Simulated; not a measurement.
SrRuO3 (space group I4/mcm)

```xyz
10
Lattice="-2.7410 2.7410 3.9515 2.7410 -2.7410 3.9515 2.7410 2.7410 -3.9515" Properties=species:S:1:pos:R:3 pbc="T T T"
Sr     0.0000     2.7410     1.9757
Sr     2.7410     0.0000     1.9757
Ru     0.0000     0.0000     0.0000
Ru     0.0000     0.0000     3.9515
O      1.6293    -1.1117     3.9515
O      1.1117     3.8527     0.0000
O      1.1117     1.6293     3.9515
O      1.6293     1.1117     0.0000
O      0.0000     0.0000     1.9757
O      0.0000     0.0000     5.9272
```

E(V) scan at fixed shape, V₀ the volume above. The atoms relax within the cell's symmetry.

Level of theory: PBEsol (plane waves to 420 eV, PAW, scalar-relativistic). k mesh 12×12×12 (Γ-centred), Fermi-Dirac smearing 0.05 eV. Energies are smeared free energies. Compression counts positive. With the shape held, the modulus is that of even scaling; a crystal free to change shape is softer. Relaxed SrRuO3 ends ferromagnetic. SrRuO3 is run spin-polarised and with no Hubbard U. SrRuO3 was relaxed with its symmetry unable to fall. This structure of SrRuO3 comes from the Materials Project and wasn't matched to a measured cell, so whether it has been observed is unchecked; the measured ambient cells at hand have space group No. 62. The magnetic order is the one the run started from; other orders were not tried. The zero of ΔE is the relaxed starting cell. The last digit holds for this mesh only.

| V (Å³/atom) | ΔE (meV/atom) |
|---|---|
| 10.688 | 82.9 |
| 10.984 | 44.4 |
| 11.281 | withheld |
| 11.578 | 4.5 |
| 11.875 | 0.0 |
| 12.172 | 4.1 |
| 12.469 | 15.6 |
| 12.766 | 33.6 |
| 13.063 | 57.2 |

**Question.** Fit a third-order Birch-Murnaghan form (E₀, V₀, B₀, B₀′ free) to the given rows and predict ΔE at V = 11.281.

**Answer.** Least squares on the 8 given rows: ΔE = E₀ + (9V₀B₀/16)·y²·[2 + (B₀′ − 4)y], y = (V₀/V)^(2/3) − 1, with V₀ = 11.875 Å³/atom, B₀ = 184.1 GPa (160.2 GPa = 1 eV/Å³; the term in eV is multiplied by 1000), B₀′ = 4.58, E₀ = 0.02 meV/atom; root-mean-square residual 0.02 meV/atom. At 11.281 the fit gives 18.8 meV/atom; the calculation gives 18.8 meV/atom, the same to the digits shown. For the pressure the fit gives 10.6 GPa against the computed 10.6 GPa.

(Under strain, the slope of the energy per volume gives the stress and its curvature an elastic modulus.)
